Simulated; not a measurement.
Ti2Ag and its competing phases

Method: DFT PBE, scalar-relativistic, plane waves, PAW. All cells share a 420 eV cutoff and Γ-centred k meshes spaced at most about 0.3 Å⁻¹ (about 0.25 or finer for metals, 2π included). No spin polarisation.

The zero of energy is the elements' standard structures at the same level; no fitted shifts are applied.

All energies are static (0 K, no zero-point motion).

The competitors are the elements and 3 reference phases of this chemical system (from databases or known types: Ti2Ag, Ti3Ag, TiAg), relaxed at the same level; other known phases may be missing.

The candidate was reached from: MnSn2 type (I4/mcm).

```
Ti Ag
1.0
    -3.22222    3.22222    2.59846
     3.22222   -3.22222    2.59846
     3.22222    3.22222   -2.59846
Ti Ag
4 2
Direct
  0.14536 0.64536 0.79072
  0.64536 0.85464 0.50000
  0.85464 0.35464 0.20928
  0.35464 0.14536 0.50000
  0.75000 0.75000 0.00000
  0.25000 0.25000 0.00000
```

Problem. Is it stable, and against what?

Solution. Not the lowest form: another structure of the same formula lies lower. Its formation energy is 0.239 eV/atom. The lowest competing phase at this composition is this:

| phase | space group | source | share of atoms | ΔE_f (eV/atom) |
| --- | --- | --- | --- | --- |
| Ti2Ag | I4/mmm (No. 139) | Materials Project | 1.0000 | -0.069 |

The candidate lies 0.31 eV/atom above this phase. The candidate matches no cell in the subsets of the Crystallography Open Database and the Materials Project at hand. The margin is far too high for a likely synthesis.
